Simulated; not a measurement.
Sc2F2N:
```yaml
crystal:
  lattice:
    - [3.19620, 0.00000, 0.00000]
    - [-1.59810, 2.76799, 0.00000]
    - [0.00000, 0.00000, 36.00000]
  atoms:
    - { symbol: F, position: [0.33333, 0.66667, 0.43287] }
    - { symbol: Sc, position: [0.66667, 0.33333, 0.46602] }
    - { symbol: N, position: [0.00000, 0.00000, 0.50000] }
    - { symbol: Sc, position: [0.33333, 0.66667, 0.53398] }
    - { symbol: F, position: [0.66667, 0.33333, 0.56713] }
```
The layer is periodic in x and y and isolated along z.

Relaxed with PBE.

Task: All from plane-wave PAW PBE, unless another level is named. Give the electronic character.

Result: metallic.

Task: Next, the work function?

Result: 3.79 eV.

Space group P-3m1 (M2XT2 MXene (fcc sites)-type). The layer was typed in or built on a layer type; whether it exists free-standing was not checked. Symmetry was held in the PBE relaxation; its stability against distortions is not shown here. The workflow began spin-polarised and lost its moments.

Potentials: the later of the program's two PAW sets.
